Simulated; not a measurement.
**Which starts lead to the lowest Cd4S3 cell?**

Theory: DFT PBE, scalar-relativistic, plane waves, PAW. Each cell gets a short relaxation within its symmetry: 420 eV, a coarse mesh through Γ, smearing of 0.2 eV, at most 16 steps to 0.08 eV/Å and 0.8 GPa. No spin polarisation. Energies are free energies per atom, good to about 0.1 eV/atom between metallic cells, end volumes are rough, and groups of ends are read at 0.1 Å.

The candidates are structure types from databases with the species swapped, cells proposed by chemical analogy and random cells on Wyckoff sites, with guessed sizes.

| # | made from | sites | V start (Å³/atom) |
| --- | --- | --- | --- |
| 1 | random sites (R-3m) | Cd 9e, 3a; S 9d | 27.0 |
| 2 | Sn3As4 cell (P-43m) | Cd 4e; S 3d | 26.1 |
| 3 | Nb3S4 cell (P-3m1) | Cd 2d, 2d; S 2c, 1b | 20.8 |
| 4 | random sites (P-3m1) | Cd 2c, 2d; S 1b, 2d | 27.7 |
| 5 | proposed by analogy (P3m1) | Cd 1a, 1b, 1b, 1a; S 1b, 1a, 1a | 25.5 |
| 6 | Nb4N3 cell (I4/mmm) | Cd 4c, 4e; S 4d, 2a | 21.3 |
| 7 | random sites (F-43m) | Cd 16e; S 4d, 4b, 4a | 25.5 |
| 8 | proposed by analogy (I-43d) | Cd 16c; S 12a | 22.7 |
| 9 | random sites (Pm-3m) | Cd 1b, 3c; S 3d | 23.2 |
| 10 | random sites (P6/mmm) | Cd 2e, 1a, 1b; S 3g | 28.0 |
| 11 | random sites (P6/mmm) | Cd 3g, 1b; S 2e, 1a | 26.5 |
| 12 | random sites (R-3m) | Cd 9e, 3b; S 6c, 3a | 24.4 |
| 13 | proposed by analogy (R-3m) | Cd 6c, 6c; S 3a, 6c | 22.7 |
| 14 | proposed by analogy (Pm-3m) | Cd 1a, 3c; S 3d | 22.5 |
| 15 | Hf4N3 cell (I4/mmm) | Cd 4e, 4c; S 4d, 2b | 20.0 |
| 16 | proposed by analogy (P-43m) | Cd 4e; S 3c | 25.1 |
| 17 | random sites (P6/mmm) | Cd 3f, 1a; S 3g | 28.5 |
| 18 | Zr4Al3 cell (P6/mmm) | Cd 2e, 2d; S 3f | 28.8 |
| 19 | random sites (P6/mmm) | Cd 3g, 1a; S 2d, 1b | 24.3 |
| 20 | random sites (Im-3m) | Cd 8c; S 6b | 27.5 |
| 21 | W3N4 cell (Pm-3m) | Cd 1b, 3d; S 3c | 19.3 |
| 22 | random sites (R3m) | Cd 9b, 3a; S 9b | 28.2 |
| 23 | random sites (R-3m) | Cd 3b, 9e; S 9d | 28.5 |
| 24 | random sites (P-62m) | Cd 2d, 2c; S 3g | 23.9 |
| 25 | random sites (P6/mmm) | Cd 2e, 2c; S 3g | 29.0 |
| 26 | random sites (R-3m) | Cd 9d, 3a; S 9e | 24.5 |

**Question.** Which candidates end lowest after the short relaxation, and how do the others rank?

**Answer.** The lowest end has space group P3m1 (No. 156) and 26.4 Å³/atom; only candidate 5 reaches it. The lowest start before relaxing, candidate 5, is that one. 3 other ends lie within 0.1 eV/atom of it, so the top isn't resolved yet.

```tsv
#	E start (eV/atom)	E end (eV/atom)	end group	V end (Å³/atom)	finished	same end as
5	0.04	0.00	P3m1	26.4	yes	-
13	0.07	0.01	R-3m	21.6	yes	-
16	0.08	0.04	P-43m	24.7	yes	-
2	0.05	0.04	P-43m	24.3	yes	16
22	0.92	0.07	R3m	22.5	stopped early	-
3	0.36	0.10	P-3m1	21.9	yes	-
1	0.52	0.16	Pm-3m	23.3	yes	-
21	0.32	0.16	Pm-3m	22.9	yes	1
14	0.16	0.16	Pm-3m	23.5	yes	1
15	0.31	0.19	I4/mmm	23.6	yes	-
6	0.22	0.19	I4/mmm	23.2	yes	15
8	0.26	0.24	I-43d	21.3	yes	-
12	0.66	0.40	R-3m	24.5	yes	-
4	1.81	0.41	P-3m1	27.0	stopped early	-
19	2.58	0.47	P6/mmm	43.1	yes	-
20	0.65	0.53	Im-3m	22.4	yes	-
23	0.70	0.58	R-3m	24.1	yes	-
26	0.66	0.58	R-3m	21.7	yes	-
9	0.59	0.58	Pm-3m	24.5	yes	-
24	0.88	0.62	P-62m	32.0	yes	-
25	0.92	0.66	P6/mmm	22.7	yes	-
17	0.95	0.74	P6/mmm	25.2	yes	-
18	0.97	0.76	P6/mmm	21.6	yes	-
11	3.86	0.76	P6/mmm	40.1	yes	-
7	2.05	0.94	F-43m	29.4	yes	-
10	2.12	0.96	P6/mmm	42.9	yes	-
```

Energies count from the lowest end; groups are read at 0.1 Å. Cells stopped early, at the step cap or the time limit, are upper bounds. Ends are matched loosely, so a merged end can be a slightly distorted copy, and ends listed apart can be strained forms of one structure.

The runs shown took about 17 CPU minutes on Arm Neoverse V2, a shared host. Some types were kept out of the candidates beforehand, so the set may lack a known form.
